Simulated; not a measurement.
Given:

SnSe (rock salt, space group No. 225), a = b = c = 6.057 Å, α = β = γ = 90.00°; the cell used has 2 atoms.

This is the PBE-relaxed structure.

**Question.** All from the unnamed program at the PBE level (PAW), unless another level is named. Predict the electronic character.

**Answer.** no gap, with almost no states at the Fermi level (zero-gap or semimetallic).

**Question.** Give the formation energy from the elements (no fitted shifts).

**Answer.** -0.43 eV/atom.

**Question.** Predict the HSE06 gap on the PBE cell.

**Answer.** 0.31 eV (a hybrid on a coarse mesh can open a false gap in a semimetal).

Space group Fm-3m (rock salt). A made-up cell: these elements were put on the sites of a structure type; the Crystallography Open Database files this formula in space group No. 225, but the cells were not matched. It is not the phase usual at ambient conditions (space group No. 62). Symmetry was held in the PBE relaxation; its stability against distortions is not shown here. The references are the lowest solids computed at this level, not always the standard phases. Spin–orbit coupling is left out wherever it is not named.

Potentials: the later of the program's two PAW sets.
